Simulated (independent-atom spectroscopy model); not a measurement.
## Angle-resolved photoemission from 1.1 nm TiN on Si

Calculated: angle-resolved photoelectron peak ratio of a uniform film on a substrate, with effective attenuation lengths from TPP-2M inelastic mean free paths (nominal band gaps) corrected for elastic scattering by the single-scattering albedo, Dirac-Hartree-Slater cross sections, magic-angle geometry in the dipole approximation. Angles are from the surface normal. Film TiN (4.61 g/cm³) on Si (2.33 g/cm³), photon energy 1486.7 eV, peaks Ti 2p3/2 (film) and Si 2s (substrate).

Attenuation lengths: 1.73 nm for the film peak in the film, 2.16 nm for the substrate peak in the film and 2.75 nm in the substrate.

The ratio is R = R∞·[1 − exp(−d/(L_f cos θ))]/exp(−d/(L_s cos θ)), with L_f and L_s the first two lengths and R∞ = 3.011 the ratio of the bulk signals, which holds the third.

| emission angle (°) | film/substrate ratio |
| --- | --- |
| 0 | 2.36 |
| 10 | 2.40 |
| 20 | 2.54 |
| 30 | 2.82 |
| 40 | 3.30 |
| 45 | 3.67 |
| 50 | 4.17 |
| 55 | 4.89 |
